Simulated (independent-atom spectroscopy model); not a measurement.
# TbAsRuO: electron backscattering and penetration

Material: TbAsRuO, density 8.911 g/cm³ (from a cell in the Crystallography Open Database). Monte Carlo simulation with 6000 electron tracks, free-atom Dirac elastic cross sections and the Joy-Luo stopping power; no straggling, secondaries or channelling.

Beam tilt 0° from the normal.

```
beam (keV)  backscatter coefficient  mean exit energy / beam energy  depth holding 99 % of tracks (nm)  median deposition depth (nm)  radius holding 90 % of exits (nm)
         7                     0.38                            0.73                                210                            61                                110
        10                     0.37                            0.73                                360                           110                                180
        25                     0.38                            0.74                               1600                           460                                810
```

Run: 1.5 s of CPU time on 1 thread of Intel(R) Xeon(R) Processor @ 2.60GHz (shared host), peak memory 0.87 GiB.
